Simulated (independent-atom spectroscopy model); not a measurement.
X-ray fluorescence of Fe₂C

Material: Fe₂C, density 7.186 g/cm³ (from a cell in the Crystallography Open Database). Simulated primary fluorescence of a thick homogeneous sample (Sherman equation, xraylib cascade cross sections); no secondary enhancement or detector response. Only a fixed set of main lines is modelled (Kα, Kβ; from Sc Lℓ, Lη, Lα, Lβ1-4,6,15, Lγ1-3; from Gd Mα and Mβ, which are rough), and Siegbahn partners within 80 eV are merged at their weighted mean. Lines under 1 keV or 0.3 % are left out.

Input settings:

```yaml
task: "xrf"
elements: ["Fe", "C"]
counts: [2, 1]
density: 7.186   # g/cm^3
photon_energy: 59.54   # keV
incidence_angle: 45   # deg
take_off_angle: 45   # deg
```

Conditions: 59.54 keV photons, incidence 45°, take-off 45° from the surface.

```
energy (keV)  assignment  relative intensity  depth (μm)
       6.400    Fe Kα1,2               100.0          15
       7.058    Fe Kβ1,3                17.5          19
```

The depth is the 1/e sampling depth of each line in this geometry.

No peak is listed for C: its lines are not excited, lie outside the range or fall under the cut.
